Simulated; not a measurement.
A generated cell, not matched to a known phase here, of AlSiN₂: Cm (No. 8), mS16; a = 12.0985 Å, b = 2.9873 Å, c = 5.0344 Å, α = γ = 90.00°, β = 111.01°. These are PBEsol (plane waves to 420 eV, PAW, scalar-relativistic) values and carry that method's errors. Element references, the lowest calculated here: Si (Fd-3m), Al (Fm-3m), N (Pa-3); gases are represented by their molecular solids.

Total energies (eV/atom, σ → 0; comparable only within this code, potentials and settings):

```tsv
phase	E (eV/atom)
AlSiN2 (Cm)	-476.672
Si (Fd-3m)	-621.492
Al (Fm-3m)	-524.548
N (Pa-3)	-378.482
AlN (P6₃mc)	-452.979
```

Problem. What is the formation energy of this Cm form of AlSiN2 from the elements?

Solution. E_f = -476.672 − [1 × (-524.548) + 1 × (-621.492) + 2 × (-378.482)] / 4 = -0.92 eV/atom (-3.7 eV per formula unit).

A lower structure of this composition may exist.

Static energies, no anion corrections, no zero-point energy. Values are rounded to 0.01 eV/atom. Not shown to be the ambient phase of their composition (a lower form may be missing, and a cell relaxed within its start's symmetry can be a saddle point): AlSiN2 (Cm). The compounds carry no spin polarisation.
